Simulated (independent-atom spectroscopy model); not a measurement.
**Simulated characterisation of CsCa₂Ta₃O₁₀**

Density 6.672 g/cm³ (from a cell in the Crystallography Open Database); formula mass 916 g/mol; mass fractions Cs 14.5 %, Ca 8.8 %, Ta 59.3 %, O 17.5 %.

**Electron mean free paths.** Computed with TPP-2M (inelastic) and free-atom Dirac partial waves (elastic, transport); the effective attenuation length for overlayers is L = λ(1 − 0.738 ω) with albedo ω = λ/(λ + λ_tr). The TPP-2M gap parameter is set to 0, which shortens the paths if the solid is an insulator. Both formulas are extrapolated above 2 keV.

TPP-2M valence count per formula unit: 80; free-electron plasmon energy 22.0 eV.

```
energy (eV)  inelastic λ (nm)  elastic (nm)  transport (nm)  albedo  attenuation length (nm)
        100             0.487         0.272           0.803   0.378                    0.351
        124             0.518         0.306           0.988   0.344                    0.387
        199             0.637         0.398            1.53   0.294                    0.498
        700              1.42         0.832            4.28   0.249                     1.16
       2000              3.16          1.57            13.9   0.185                     2.73
       3000              4.37          2.04            23.5   0.157                     3.87
       5000              6.65          2.84            47.6   0.122                     6.05
       8000              9.85          3.91            94.5   0.094                     9.16
```

**Photon attenuation.** Computed as the mass-weighted sum of elemental attenuation coefficients from the Elam tables.

| hν (keV) | μ/ρ (cm²/g) | half-value layer (mm) | photo (%) | coherent (%) | incoherent (%) |
| --- | --- | --- | --- | --- | --- |
| 8.048 | 158.5 | 0.00656 | 97.6 | 2.4 | 0.0 |
| 15.6 | 82.29 | 0.0126 | 97.5 | 2.4 | 0.1 |
| 16.1 | 75.75 | 0.0137 | 97.4 | 2.5 | 0.1 |
| 17.48 | 61.06 | 0.0170 | 97.1 | 2.8 | 0.1 |
| 20 | 42.93 | 0.0242 | 96.4 | 3.3 | 0.2 |
| 40 | 9.737 | 0.107 | 93.2 | 5.7 | 1.2 |
| 41.7 | 8.735 | 0.119 | 92.8 | 5.9 | 1.3 |
| 50 | 5.460 | 0.190 | 90.7 | 7.1 | 2.1 |
| 200 | 0.5412 | 1.92 | 74.8 | 6.7 | 18.5 |

**Photoelectron survey.** Simulated without chemical shifts from Dirac-Slater cross sections, dipole angular factors and TPP-2M paths; analyser transmission is flat. The TPP-2M gap parameter is set to 0, which shortens the paths if the solid is an insulator. Listed are full shells bound by more than 14 eV, with kinetic energy above 150 eV and area above 1 % of the strongest (a doublet is listed only if both partners pass the cuts on binding and kinetic energy, and then whole if its stronger partner passes 1 %); Auger lines and the 2s levels of N, O and F are left out, and shallow levels are bands in real solids.

Conditions: photon energy 1253.6 eV, 54.7° between source and analyser.

Peaks as binding energy (eV) (assignment, relative intensity): 21.6 (Ta 4f7/2, 74.6), 23.5 (Ta 4f5/2, 58.5), 25.4 (Ca 3p, 4.9), 32.7 (Ta 5p3/2, 9.0), 42.2 (Ta 5p1/2, 3.9), 44.3 (Ca 3s, 3.0), 69.7 (Ta 5s, 4.2), 77.5 (Cs 4d5/2, 13.8), 79.8 (Cs 4d3/2, 9.5), 161.3 (Cs 4p3/2, 9.6), 172.4 (Cs 4p1/2, 4.6), 226.4 (Ta 4d5/2, 100.0), 232.3 (Cs 4s, 3.8), 237.9 (Ta 4d3/2, 67.9), 346.2 (Ca 2p3/2, 26.2), 349.7 (Ca 2p1/2, 13.4), 400.9 (Ta 4p3/2, 45.0), 438.4 (Ca 2s, 16.3), 463.4 (Ta 4p1/2, 16.6), 532.0 (O 1s, 94.5), 563.4 (Ta 4s, 13.6), 726.6 (Cs 3d5/2, 60.3), 740.5 (Cs 3d3/2, 40.7), 1003.0 (Cs 3p3/2, 15.3), 1071.0 (Cs 3p1/2, 5.8).

**X-ray optical constants.** With n = 1 − δ + iβ, δ and β are computed by summing Henke factors over the formula unit; they are rough near edges. The attenuation length counts photoabsorption alone, and no critical angle is given where β exceeds 0.3 δ.

| hν (eV) | δ | β | attenuation length (μm) | critical angle (°) |
| --- | --- | --- | --- | --- |
| 59.3 | 1.032e-01 | 6.451e-02 | 0.0258 | – |
| 63.7 | 8.741e-02 | 4.949e-02 | 0.0313 | – |
| 91.84 | 3.418e-02 | 2.955e-02 | 0.0363 | – |
| 392.4 | 3.493e-03 | 2.235e-03 | 0.113 | – |
| 524.9 | 2.151e-03 | 1.169e-03 | 0.161 | – |
| 1486.7 | 4.012e-04 | 9.093e-05 | 0.730 | 1.62 |
| 2984.3 | 1.237e-04 | 2.889e-05 | 1.14 | 0.901 |
| 6403.8 | 2.799e-05 | 2.927e-06 | 5.26 | 0.429 |
| 15500 | 4.924e-06 | 3.449e-07 | 18.5 | 0.180 |

The total electron density is 1.73 per Å³.
